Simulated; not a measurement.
Relaxed candidate structures of Hf:

A. I4₁/amd, origin choice 1 (No. 141), tI4, AFLOW prototype A_tI4_141_a (A5, as in Sn); a = 5.5183 Å, b = 5.5183 Å, c = 3.0033 Å, α = 90.00°, β = 90.00°, γ = 90.00°; Hf 4a (0.000, 0.000, 0.000)

B. P6₃/mmc (No. 194), hP4, AFLOW prototype A_hP4_194_ac (A3', as in La); a = b = 3.193 Å, c = 10.198 Å, α = β = 90.00°, γ = 120.00°; Hf 2a (0.000, 0.000, 0.000); Hf 2c (0.333, 0.667, 0.250)

C. Fddd, origin choice 1 (No. 70), oF8, AFLOW prototype A_oF8_70_a; a = 3.129 Å, b = 5.528 Å, c = 10.280 Å, α = β = γ = 90.00°; Hf 8a (0.000, 0.000, 0.000)

D. P6/mmm (No. 191), hP3; a = b = 4.973 Å, c = 3.090 Å, α = β = 90.00°, γ = 120.00°; Hf 1a (0.000, 0.000, 0.000); Hf 2d (0.333, 0.667, 0.500)

E. Pm-3n (No. 223), cP8; a = 5.6377 Å, b = 5.6377 Å, c = 5.6377 Å, α = 90.00°, β = 90.00°, γ = 90.00°; Hf 6c (0.000, 0.500, 0.250); Hf 2a (0.000, 0.000, 0.000)

F. P6₃/mmc (No. 194), hP2, hcp (Mg type); a = b = 3.1978 Å, c = 5.0473 Å, α = β = 90.00°, γ = 120.00°; Hf 2c (0.333, 0.667, 0.250)

Question: Put the candidates in order of energy per atom, lowest first, for r2SCAN (plane waves to 500 eV, PAW, scalar-relativistic).

Answer: F (reference, the lowest among the structures calculated here), D (+0.03 eV/atom), B (+0.06 eV/atom), C (+0.19 eV/atom), E (+0.28 eV/atom), A (+0.72 eV/atom)

Each run could gain symmetry but not lose that of its start, so entries can be saddle points. From databases, or of a type measured for this composition: P6₃/mmc, hP2, hcp (Mg type); the others are generated cells (placed on structure types, drawn at random, substituted or restacked) that were not matched to a known phase here. Static energies at zero pressure. The runs use different k-meshes, so differences are rounded accordingly. No spin polarisation in the result.
